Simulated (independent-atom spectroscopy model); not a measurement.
Simulated characterisation of ZnPS₃

Density 2.829 g/cm³ (from a DFT-relaxed cell); formula mass 193 g/mol; mass fractions Zn 34.0 %, P 16.1 %, S 50.0 %.

**X-ray optical constants.** Calculated from Henke scattering factors for independent atoms, n = 1 − δ + iβ; rough below about 100 eV and near edges. The attenuation length counts photoabsorption alone, and no critical angle is given where β exceeds 0.3 δ.

| hν (eV) | δ | β | attenuation length (μm) | critical angle (°) |
| --- | --- | --- | --- | --- |
| 121 | 8.305e-03 | 6.499e-03 | 0.125 | – |
| 129 | 6.351e-03 | 5.720e-03 | 0.134 | – |
| 1740 | 1.730e-04 | 2.431e-05 | 2.33 | 1.07 |
| 2293.2 | 9.588e-05 | 1.304e-05 | 3.30 | 0.793 |
| 3580 | 4.436e-05 | 5.582e-06 | 4.94 | 0.540 |
| 5414.7 | 1.956e-05 | 1.194e-06 | 15.3 | 0.358 |
| 6403.8 | 1.393e-05 | 6.313e-07 | 24.4 | 0.302 |
| 8047.8 | 8.734e-06 | 2.629e-07 | 46.6 | 0.239 |
| 17479.3 | 1.872e-06 | 3.852e-08 | 147 | 0.111 |

The total electron density is 0.823 per Å³.

**Photoelectron survey.** Simulated without chemical shifts from Dirac-Slater cross sections, dipole angular factors and TPP-2M paths; analyser transmission is flat. The TPP-2M gap parameter is set to 0, which shortens the paths if the solid is an insulator. The tabulated P 2p energy lies about 5 eV above that of elemental phosphorus, near the values of phosphates. At this photon energy non-dipole terms are ignored and TPP-2M is extrapolated. Listed are full shells bound by more than 14 eV, with kinetic energy above 150 eV and area above 1 % of the strongest (a doublet is listed only if both partners pass the cuts on binding and kinetic energy, and then whole if its stronger partner passes 1 %); Auger lines and the 2s levels of N, O and F are left out, and shallow levels are bands in real solids.

Conditions: photon energy 9251.7 eV, 90° between source and analyser.

| binding energy (eV) | assignment | relative intensity |
| --- | --- | --- |
| 88.6 | Zn 3p3/2 | 1.5 |
| 91.4 | Zn 3p1/2 | 0.85 |
| 139.8 | Zn 3s | 4.1 |
| 189.3 | P 2s | 2.2 |
| 230.9 | S 2s | 8.6 |
| 1021.8 | Zn 2p3/2 | 11.0 |
| 1044.9 | Zn 2p1/2 | 6.0 |
| 1196.2 | Zn 2s | 25.0 |
| 2145.5 | P 1s | 27.1 |
| 2472.0 | S 1s | 100.0 |

**Electron mean free paths.** Computed with TPP-2M (inelastic) and free-atom Dirac partial waves (elastic, transport); the effective attenuation length for overlayers is L = λ(1 − 0.738 ω) with albedo ω = λ/(λ + λ_tr). The TPP-2M gap parameter is set to 0, which shortens the paths if the solid is an insulator. Both formulas are extrapolated above 2 keV.

TPP-2M valence count per formula unit: 35; free-electron plasmon energy 20.7 eV.

```
energy (eV)  inelastic λ (nm)  elastic (nm)  transport (nm)  albedo  attenuation length (nm)
        100             0.541         0.456           0.960   0.360                    0.397
        200             0.743         0.635            1.69   0.305                    0.576
        700              1.72          1.26            7.19   0.193                     1.48
       1200              2.60          1.77            15.2   0.146                     2.32
       1330              2.82          1.89            17.6   0.138                     2.53
       3000              5.44          3.32            59.8   0.083                     5.10
       3040              5.50          3.35            61.1   0.083                     5.16
       5000              8.32          4.87             135   0.058                     7.96
```

**Core-loss edges.** Simulated for a thin specimen: atoms × partial cross section (first Born approximation, Dirac-Hartree-Slater continuum), single scattering, no white lines or giant resonances. The tabulated P 2p energy lies about 5 eV above that of elemental phosphorus, near the values of phosphates. Listed are K, p, d and f edges from 35 to 3200 eV; where a pair is split by more than 0.35 of the window only the lower edge is given, and overlap of windows is ignored.

Conditions: 300 keV beam, collection semi-angle 50 mrad, window 50 eV.

| edge (eV) | assignment | relative intensity | cross section (b) |
| --- | --- | --- | --- |
| 89 | Zn M2,3 | 14.3 | 12100 |
| 135 | P L2,3 | 44.2 | 37400 |
| 162 | S L2,3 | 100.0 | 28200 |
| 1022 | Zn L3 | 0.64 | 538 |
| 2146 | P K | 0.057 | 47.9 |
| 2472 | S K | 0.12 | 34.0 |
